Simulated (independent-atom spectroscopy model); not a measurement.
Simulated ion backscattering from a thin film (Rutherford cross sections with L'Ecuyer screening, mean atomic weights, no energy loss or resonances); ideal resolution, and atoms about as light as the ion give no peak. Conditions: 2 MeV ⁴He ions, scattering angle 165°.

Question: Which composition gives this spectrum?

```
energy (keV)  relative intensity
         512                0.51
        1508               100.0
        1811                73.5
```

In this model the signal per atom, relative to the largest, is 0.00688 for the peak at 512, 0.160 for the peak at 1508, 1.00 for the peak at 1811.

A. Tb₂Fe₁₇C
B. Tb₂Fe₁₇C₂
C. Tb₂Fe₁₇C₃
D. Tb₂FeC₄

Answer: B. Assignments: 512 C, 1508 Fe, 1811 Tb. Intensity over signal per atom gives C 0.51/0.00688 ≈ 73, Fe 100.0/0.160 ≈ 620, Tb 73.5/1.00 ≈ 73, in the ratio 2 : 17 : 2.
